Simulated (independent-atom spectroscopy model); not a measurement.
# X-ray reflectivity of IrO₂ / MgO

Calculated: specular X-ray reflectivity by Parratt recursion with Névot-Croce roughness and Henke factors; no beam divergence or background; θ is the grazing angle of incidence, not 2θ. Photon energy 10000 eV; layers from the top.

```tsv
layer	density (g/cm³)	thickness (nm)	roughness of its top (nm)
IrO₂	10.41	3.7	0.45
MgO	3.58	substrate	0.5
```

(θ (°), log₁₀ R): (0.100, -0.02), (0.150, -0.03), (0.200, -0.05), (0.250, -0.39), (0.300, -0.64), (0.350, -0.84), (0.400, -1.03), (0.450, -1.21), (0.500, -1.40), (0.550, -1.58), (0.600, -1.78), (0.650, -1.99), (0.700, -2.21), (0.750, -2.45), (0.800, -2.71), (0.850, -3.00), (0.900, -3.32), (0.950, -3.67), (1.000, -3.96), (1.050, -4.05), (1.100, -3.98), (1.150, -3.89), (1.200, -3.83), (1.250, -3.80), (1.300, -3.80), (1.350, -3.84), (1.400, -3.89), (1.450, -3.97), (1.500, -4.07), (1.550, -4.19), (1.600, -4.34), (1.650, -4.50), (1.700, -4.69), (1.750, -4.90), (1.800, -5.14), (1.850, -5.39), (1.900, -5.62), (1.950, -5.78), (2.000, -5.82), (2.050, -5.79), (2.100, -5.75), (2.150, -5.72), (2.200, -5.72), (2.250, -5.74), (2.300, -5.78), (2.350, -5.85), (2.400, -5.94), (2.450, -6.04), (2.500, -6.17), (2.550, -6.31)

The reflectivity stays below one half from 0.25° on. Away from its ends the grid shows 2 minima deeper than 0.02 in log₁₀ R, and log₁₀ R is -6.3 at 2.55°.
